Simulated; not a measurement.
The slice is one period of a {100} plane through atoms; its size isn't given.

The numbers are results of LDA (plane waves to 420 eV, PAW, scalar-relativistic), not measurements. Inside the PAW spheres the values are not all-electron values, and peaks at nuclei hang on which shells count as valence.

```
|@@@@@@@@@@%%**==::..          ..::==**%%@@@@@@@@|
|@@@@@@@@@@##**==::..          ..::==**##@@@@@@@@|
|@@@@@@@@%%##++--....          ....--++##%%@@@@@@|
|@@@@@@%%##++==::..              ..::==++##%%@@@@|
|%%%%####++==--::..              ..::--==++####%%|
|******++==--::....              ....::--==++****|
|======--::::....                  ....::::--====|
|::::::........                      ........::::|
|........                                  ......|
|                        ..                      |
|                      ......                    |
|                    ..........                  |
|                      ......                    |
|                        ..                      |
|........                                  ......|
|::::::........                      ........::::|
|======--::::....                  ....::::--====|
|******++==--::....              ....::--==++****|
|%%%%####++==--::..              ..::--==++####%%|
|@@@@@@%%##++==::..              ..::==++##%%@@@@|
|@@@@@@@@%%##++--....          ....--++##%%@@@@@@|
|@@@@@@@@@@##**==::..          ..::==**##@@@@@@@@|
|@@@@@@@@@@%%**==::..          ..::==**%%@@@@@@@@|
|%%@@@@@@@@%%**==::..          ..::==**%%@@@@@@@@|
```
Scale: ten equal steps from -0.76 (start of ' ') to 0.62 (end of '@'), in the order ' .:-=+*#%@'. Values: log₁₀ of the valence density in e/Å³. The map has 24 points along u (two characters each, u = 0 at the left) and 24 along v (v = 0 in the bottom row). The scale is logarithmic, as a density can span decades between atoms and voids.

```
|xxxx@@#-    .    -#@@xxx|
|xxxx@@#-   ...   -#@@xxx|
|xxx@@%+:   .:.   :+%@@xx|
|@@@@@*-.  .:-:.  .-*@@@@|
|@@@%*=.  .:---:.  .=*%@@|
|%##+-.  .:-===-:.  .-+##|
|=--:.  .:-=====-:.  .:--|
|      .:-=======-:.     |
|     .:-=========-:.    |
|    .:-===========-:.   |
|  ..:-=============-:.. |
|...:--=============--:..|
|  ..:-=============-:.. |
|    .:-===========-:.   |
|     .:-=========-:.    |
|      .:-=======-:.     |
|=--:.  .:-=====-:.  .:--|
|%##+-.  .:-===-:.  .-+##|
|@@@%*=.  .:---:.  .=*%@@|
|@@@@@*-.  .:-:.  .-*@@@@|
|xxx@@%+:   .:.   :+%@@xx|
|xxxx@@#-   ...   -#@@xxx|
|xxxx@@#-    .    -#@@xxx|
|xxxx@@%=    .    =%@@xxx|
```
Scale: ten equal steps from 0.11 (start of ' ') to 0.80 (end of '@'), in the order ' .:-=+*#%@'. Values: electron localisation function (ELF). The map has 24 points along u (one character each, u = 0 at the left) and 24 along v (v = 0 in the bottom row). Points within 0.5 Å of a nucleus are blanked (x), as the pseudised field means little there.

**Question.** Which relaxed crystal do these maps come from?
A) ZrRu (CsCl type)
B) MgRh (CsCl type)
C) TiAl (CsCl type)

**Answer.** A, ZrRu (CsCl type). Atoms on the slice: Zr at (0.00, 0.00)

All were relaxed with their symmetry unable to fall. MgRh is run without spin polarisation. This structure of TiAl comes from the Materials Project and wasn't matched to a measured cell, so whether it has been observed is unchecked; the measured ambient cells at hand have space group No. 123. TiAl is run without spin polarisation. ZrRu is run without spin polarisation.
